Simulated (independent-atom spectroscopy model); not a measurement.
## Electron-excited X-ray lines of K₅ThF₉

Material: K₅ThF₉, density 3.769 g/cm³ (from a DFT-relaxed cell). Calculated thin-foil intensities (RBEB ionisation, xraylib yields and rates) for an ideal detector. Only a fixed set of main lines is modelled (Kα, Kβ; from Sc Lℓ, Lη, Lα, Lβ1-4,6,15, Lγ1-3; from Gd Mα and Mβ, which are rough), and Siegbahn partners within 80 eV are merged at their weighted mean. Lines under 0.5 % are left out.

Input settings:

```yaml
task: "edx"
elements: ["K", "Th", "F"]
counts: [5, 1, 9]
density: 3.769   # g/cm^3
beam_energy: 100.0   # keV
range_end: 10   # keV
```

Conditions: 100 keV beam, spectrum up to 10 keV.

| energy (keV) | assignment | relative intensity |
| --- | --- | --- |
| 0.677 | F Kα1,2 | 100.0 |
| 2.996 | Th Mα1,2 | 32.6 |
| 3.147 | Th Mβ | 19.0 |
| 3.313 | K Kα1,2 | 89.0 |
| 3.590 | K Kβ1,3 | 10.3 |
